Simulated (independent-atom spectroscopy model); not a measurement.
MgO: microprobe k-ratios

Material: MgO, density 3.58 g/cm³ (nominal value). k-ratios are calculated against notional pure-element standards by Monte Carlo with 8000 tracks; absorption is included, secondary fluorescence is not, and H to Be give no line. Absorption of lines under 1 keV comes from tables that are poor there, so their k-ratios are uncertain by tens of per cent; lines near an edge of the matrix are ill-defined too.

Input settings:

```yaml
task: "epma"
elements: ["Mg", "O"]
counts: [1, 1]
density: 3.58   # g/cm^3
beam_energy: 25.0   # keV
take_off_angle: 40   # deg
```

Beam 25 keV at normal incidence, take-off angle 40°.

| line | mass share (%) | k-ratio | k / mass fraction | escaping fraction | mean depth (nm) |
| --- | --- | --- | --- | --- | --- |
| Mg Kα | 60.3 | 0.358 | 0.59 | 0.43 | 1400 |
| O Kα | 39.7 | 0.183 | 0.46 | 0.18 | 1400 |

Run: 0.89 s of CPU time on 1 thread of Intel(R) Xeon(R) Processor @ 2.60GHz (shared host), peak memory 0.87 GiB. The time includes the standards where they had not yet been cached.
